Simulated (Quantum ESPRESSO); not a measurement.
**Electric field gradients in ScCl3**

```xyz
8
Lattice="3.2044 1.8500 6.0837 -3.2044 1.8500 6.0837 0.0000 -3.7001 6.0837" Properties=species:S:1:pos:R:3 pbc="T T T"
Sc     0.0000     0.0000     6.0834
Sc     0.0000     0.0000    12.1676
Cl     0.9008     1.8505     7.4989
Cl    -0.9008    -1.8505    10.7522
Cl    -2.0530    -0.1451     7.4989
Cl     2.0530     0.1451    10.7522
Cl     1.1522    -1.7054     7.4989
Cl    -1.1522     1.7054    10.7522
```
Geometry: a computed entry of the Materials Project; it was not checked against measured cells. It is ScCl3 in R-3; whether this form has been observed was not checked. Stability against distortions was not tested. The run has no spin polarisation.

Convention: |Vzz| is the largest principal value, η_Q = (Vxx − Vyy)/Vzz, |C_Q| = |eQVzz/h|. Cores are frozen. Against all-electron runs on small test molecules, this scheme's |Vzz| missed by −11 % on Sc, −3 to −9 % on Cl. The structure is static (0 K, no zero-point motion).

Quadrupole moments taken as inputs (sizes, barn, from the tables of PySCF and pymatgen): ⁴⁵Sc 0.22, ³⁵Cl 0.0817.

Q: What do the calculations give at each independent site (field gradients by the PAW reconstruction of the field gradient on a scalar-relativistic PBE ground state (a modified build of Quantum ESPRESSO, JTH datasets), 25 Ha, k-mesh 4×4×4 through Γ)?

A: 
```
site                         site symmetry  Vzz (10²¹ V/m²)   η_Q  ∣C_Q∣ (MHz)
---------------------------  -------------  ---------------  ----  -----------
Sc (atoms 1, 2)                          3             0.21  0.00  1.14 (⁴⁵Sc)
Cl (atoms 3, 4, 5, 6, 7, 8)              1            -5.51  0.38  10.9 (³⁵Cl)
```
